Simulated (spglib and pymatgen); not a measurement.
InSe in R3m

Space group R3m, hexagonal axes (No. 160); a = b = 4.047 Å, c = 25.826 Å, α = β = 90.00°, γ = 120.00°

| atom | site | symmetry | x | y | z |
|---|---|---|---|---|---|
| In | 3a | 3m | 0.0000 | 0.0000 | 0.1104 |
| In | 3a | 3m | 0.0000 | 0.0000 | 0.0018 |
| Se | 3a | 3m | 0.0000 | 0.0000 | 0.6197 |
| Se | 3a | 3m | 0.0000 | 0.0000 | 0.8258 |

The cell is strained by -3 % along [110]; perpendicular directions and fractional coordinates are kept.

### Question
Give the symmetry of the changed crystal and its independent sites.

### Answer
Monoclinic, point group m (order 2, from 6), Pearson symbol mS8. Sites in one of the equivalent settings:

Space group Cm (No. 8); a = 7.0091 Å, b = 3.9253 Å, c = 8.9199 Å, α = 90.00°, β = 105.18°, γ = 90.00°

| atom | site | symmetry | x | y | z |
|---|---|---|---|---|---|
| In | 2a | m | 0.3896 | 0.5000 | 0.6689 |
| In | 2a | m | 0.4982 | 0.5000 | 0.9945 |
| Se | 2a | m | 0.3803 | 0.0000 | 0.1409 |
| Se | 2a | m | 0.1742 | 0.0000 | 0.5226 |

Structure: Materials Project mp-22691, relaxed with DFT. Worked out with spglib and pymatgen to 0.01 Å.
